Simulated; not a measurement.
BaGaSnH:
Space group P3m1 (No. 156); a = 4.532 Å, b = 4.532 Å, c = 5.207 Å, α = 90.00°, β = 90.00°, γ = 120.00°

```json
[
 {"atom": "Ba", "site": "1b", "symmetry": "3m.", "x": "0.3333", "y": "0.6667", "z": "0.9998"},
 {"atom": "Ga", "site": "1a", "symmetry": "3m.", "x": "0.0000", "y": "0.0000", "z": "0.4165"},
 {"atom": "Sn", "site": "1c", "symmetry": "3m.", "x": "0.6667", "y": "0.3333", "z": "0.5430"},
 {"atom": "H", "site": "1a", "symmetry": "3m.", "x": "0.0000", "y": "0.0000", "z": "0.0844"}
]
```

Relaxed at zero pressure with DFT-PBEsol with PAW potentials.

Problem. The volume is lowered by 9 % and shape and atoms relax at that volume. What pressure results, and how do the axes share the change?

Solution. 4.4 GPa; a -1.6 %, b -1.6 %, c -6.0 %; the energy rises by 27 meV/atom.

Problem. The gap sampled on the k-mesh is 0.32 eV before. And after?

Solution. 0.50 eV.

Problem. Give the new structure.

Solution. 
Space group P3m1 (No. 156); a = 4.4586 Å, b = 4.4586 Å, c = 4.8951 Å, α = 90.00°, β = 90.00°, γ = 120.00°

| atom | site | symmetry | x | y | z |
|---|---|---|---|---|---|
| Ba | 1b | 3m. | 0.3333 | 0.6667 | 0.0005 |
| Ga | 1a | 3m. | 0.0000 | 0.0000 | 0.4237 |
| Sn | 1c | 3m. | 0.6667 | 0.3333 | 0.5465 |
| H | 1a | 3m. | 0.0000 | 0.0000 | 0.0731 |

The phase is kept; no other phase was compared at this pressure.

The first step of the workflow began from a Materials Project structure, measured or hypothetical; the Crystallography Open Database files this formula in space group No. 156, but the cells were not matched. Its standing as an ambient phase is unchecked. The PBEsol relaxation kept the symmetry of its start; whether a distortion lowers the energy is not shown. Scalar-relativistic: spin–orbit coupling is off unless named, which matters more the heavier the elements.

Potentials: the later of the program's two PAW sets.
